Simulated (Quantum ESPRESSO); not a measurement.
```yaml
crystal:
  lattice:
    - [6.16206, 0.00000, 0.00000]
    - [0.00000, 6.16206, 0.00000]
    - [0.00000, 0.00000, 6.16206]
  atoms:
    - { symbol: Li, position: [0.00000, 0.00000, 0.50000] }
    - { symbol: Li, position: [0.50000, 0.00000, 0.00000] }
    - { symbol: Li, position: [0.00000, 0.50000, 0.00000] }
    - { symbol: Sb, position: [0.00000, 0.00000, 0.00000] }
    - { symbol: S, position: [0.22034, 0.22034, 0.22034] }
    - { symbol: S, position: [0.22034, 0.77966, 0.77966] }
    - { symbol: S, position: [0.77966, 0.77966, 0.22034] }
    - { symbol: S, position: [0.77966, 0.22034, 0.77966] }
```
Geometry: a computed entry of the Materials Project; it was not checked against measured cells. It is Li3SbS4 in P-43m; whether this form has been observed was not checked. Stability against distortions was not tested.

With PBE (a modified build of Quantum ESPRESSO; gradients by PAW reconstruction on its ground state; JTH PAW datasets, 20 Ha):

```tsv
quantity	PBE
Vzz S (a.u.)	1.892
```

Cores are frozen. Against all-electron runs on small test molecules, this scheme's |Vzz| missed by −3 % on S. Static lattice: thermal averaging is not included.

**Question.** What does the LDA, on its own JTH datasets and the same geometry, give?

**Answer.** 
```json
[
 {"quantity": "Vzz S (a.u.)", "LDA": "1.924", "LDA − PBE": "+0.032"}
]
```
